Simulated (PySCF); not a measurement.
# HB2O2+ (SMILES O=BB=[OH+]): values from several kinds of calculation

```
quantity                    value                     level  conditions
----------------------  ---------  ------------------------  ----------
highest occupied level  -17.62 eV  M06-2X/def2-TZVPD, PySCF         [1]
highest occupied level  -14.71 eV     PBE/def2-TZVPD, PySCF         [2]
highest occupied level  -14.75 eV     PBE/def2-TZVPD, PySCF         [1]
orbital gap               9.64 eV  M06-2X/def2-TZVPD, PySCF         [1]
orbital gap               4.67 eV     PBE/def2-TZVPD, PySCF         [2]
orbital gap               4.81 eV     PBE/def2-TZVPD, PySCF         [1]
```

[1] gas phase, geometry ωB97X-D3(BJ)/def2-TZVP. [2] gas phase, geometry PBE-D3(BJ)/def2-TZVP.

Each value carries the errors of the level beside it; levels differ from row to row.
